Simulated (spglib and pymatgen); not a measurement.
# MgCO3 structure problem

```
CELL_PARAMETERS angstrom
      2.31795     1.33827     4.97564
     -2.31795     1.33827     4.97564
      0.00000    -2.67654     4.97564
ATOMIC_POSITIONS crystal
  Mg 0.00000 0.00000 0.00000
  Mg 0.50000 0.50000 0.50000
  C  0.25000 0.25000 0.25000
  C  0.75000 0.75000 0.75000
  O  0.25000 0.97199 0.52801
  O  0.75000 0.02801 0.47199
  O  0.52801 0.25000 0.97199
  O  0.47199 0.75000 0.02801
  O  0.97199 0.52801 0.25000
  O  0.02801 0.47199 0.75000
```

Question: Give the reciprocal lattice vectors (with 2π) and the volume of the Brillouin zone.

Answer: rows in 1/Å:
```
 1.3553   0.7825   0.4209
-1.3553   0.7825   0.4209
 0.0000  -1.5650   0.4209
```

Zone volume 2.679 Å⁻³.

Question: How many irreducible k-points remain of a Γ-centred 11×11×11 mesh, with time reversal?

Answer: 146 of 1331.

Question: Give a standard band path and its points in this reciprocal basis.

Answer: One answer among several that fit: the path of Hinuma et al. (seekpath, lattice type hR1): Γ–T, T–H_2, H_0–L, L–Γ, Γ–S_0, S_2–F, F–Γ.

```
point      k1       k2      k3
-----  ------  -------  ------
Γ      0.0000   0.0000  0.0000
T      0.5000   0.5000  0.5000
H_2    0.7851   0.2149  0.5000
H_0    0.5000  -0.2149  0.2149
L      0.5000   0.0000  0.0000
S_0    0.3574  -0.3574  0.0000
S_2    0.6426   0.0000  0.3574
F      0.5000   0.0000  0.5000
```

The structure is the DFT-relaxed one (GGA, GGA+U or r2SCAN) of Materials Project entry mp-5348. Analysis: spglib and pymatgen, 0.01 Å.
